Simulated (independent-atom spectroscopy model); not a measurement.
Simulated: angle-resolved photoelectron peak ratio of a uniform film on a substrate, with effective attenuation lengths from TPP-2M inelastic mean free paths (nominal band gaps) corrected for elastic scattering by the single-scattering albedo, Dirac-Hartree-Slater cross sections, magic-angle geometry in the dipole approximation. Angles are from the surface normal. Film Cu (8.92 g/cm³) on Al₂O₃ (3.95 g/cm³), photon energy 1486.7 eV, peaks Cu 2p3/2 (film) and O 1s (substrate).

Attenuation lengths: 0.742 nm for the film peak in the film, 1.16 nm for the substrate peak in the film and 2.06 nm in the substrate.

Q: The model is R = R∞·[1 − exp(−d/(L_f cos θ))]/exp(−d/(L_s cos θ)), with L_f and L_s the lengths of the film and substrate peaks in the film, and R∞ = 2.489 the ratio of the two bulk signals. How thick is the film?

| emission angle (°) | film/substrate ratio |
| --- | --- |
| 0 | 3.74 |
| 10 | 3.82 |
| 20 | 4.06 |
| 30 | 4.52 |
| 40 | 5.36 |
| 45 | 6.01 |
| 50 | 6.94 |
| 55 | 8.31 |

A: d = 0.89 nm. At normal emission 1 − exp(−d/L_f) = 0.699 and exp(−d/L_s) = 0.464, which gives R ≈ 3.74.
